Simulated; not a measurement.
Total density of states per atom from r²SCAN (plane waves, PAW), in 0.25 eV bins, energy from the valence-band maximum:

(E (eV), states/eV/atom): (-7.85, 0.00); (-7.60, 0.00); (-7.35, 0.00); (-7.10, 0.00); (-6.85, 0.00); (-6.60, 0.00); (-6.35, 0.00); (-6.10, 0.00); (-5.85, 0.37); (-5.60, 1.44); (-5.35, 1.26); (-5.10, 0.00); (-4.85, 0.00); (-4.60, 0.00); (-4.35, 0.00); (-4.10, 0.10); (-3.85, 0.50); (-3.60, 0.95); (-3.35, 1.25); (-3.10, 1.83); (-2.85, 0.91); (-2.60, 0.00); (-2.35, 0.04); (-2.10, 0.41); (-1.85, 1.12); (-1.60, 0.97); (-1.35, 1.37); (-1.10, 0.40); (-0.85, 0.00); (-0.60, 0.00); (-0.35, 0.78); (-0.10, 1.07); (0.15, 0.00); (0.40, 0.00); (0.65, 0.00); (0.90, 0.00); (1.15, 1.23); (1.40, 0.00); (1.65, 0.00); (1.90, 0.00); (2.15, 0.00); (2.40, 0.00); (2.65, 0.04); (2.90, 0.53); (3.15, 1.28); (3.40, 0.42); (3.65, 0.81); (3.90, 0.00); (4.15, 0.00); (4.40, 0.00); (4.65, 0.00); (4.90, 0.00); (5.15, 0.56); (5.40, 1.12); (5.65, 0.16); (5.90, 0.00)

**Question.** Pick the material that matches.
(A) Cr3NiP4, Pm (Pearson symbol mP8)
(B) KTaO3, cubic perovskite
(C) B2O3, P3_121 (B on 6c, O on 6c, O on 3a)
(D) K3MnCrO8, R3m (Pearson symbol hR13)

**Answer.** D, K3MnCrO8, R3m (Pearson symbol hR13). Top 1 eV of the valence band: O 2p 98 %. Bottom 1 eV of the conduction band: O 2p 53 %, Mn 3d 45 %. Projections are on Löwdin-orthogonalised atomic valence shells; empty p or d shells of many metals are not among them.

The first step of the workflow began from a Materials Project structure, measured or hypothetical; the Crystallography Open Database copy checked does not list it. Its standing as an ambient phase is unchecked. The r²SCAN relaxation kept the symmetry of its start; whether a distortion lowers the energy is not shown. No spin polarisation was allowed. No Hubbard U is applied.

Potentials: the later of the program's two PAW sets.
